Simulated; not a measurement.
CaSe:
```cif
data_Ca4Se4
_chemical_formula_sum 'Ca4 Se4'
_space_group_name_H-M_alt 'Fm-3m'
_space_group_IT_number 225
_space_group_name_Hall '-F 4 2 3'
_cell_length_a 5.86813
_cell_length_b 5.86813
_cell_length_c 5.86813
_cell_angle_alpha 90.000
_cell_angle_beta 90.000
_cell_angle_gamma 90.000
loop_
_atom_site_label
_atom_site_type_symbol
_atom_site_symmetry_multiplicity
_atom_site_Wyckoff_symbol
_atom_site_fract_x
_atom_site_fract_y
_atom_site_fract_z
_atom_site_occupancy
Ca1 Ca 4 a 0.00000 0.00000 0.00000 1
Se1 Se 4 b 0.50000 0.50000 0.50000 1
```
(The calculation used a cell of 2 atoms; values per cell refer to that cell.)

Relaxed with PBEsol.

Decompose the optical modes at the zone centre into irreducible representations, and say which are infrared and Raman allowed.

Point group m-3m: Γ_opt = T1u. Infrared: T1u. Raman: none.

Assign frequencies (DFPT, the unnamed program at the PBEsol level (PAW); without the LO–TO term).

T1u 182 cm⁻¹.

The PBEsol relaxation kept the symmetry of its start; of distortions, only those at the zone centre were tested.

Potentials: the later of the program's two PAW sets.
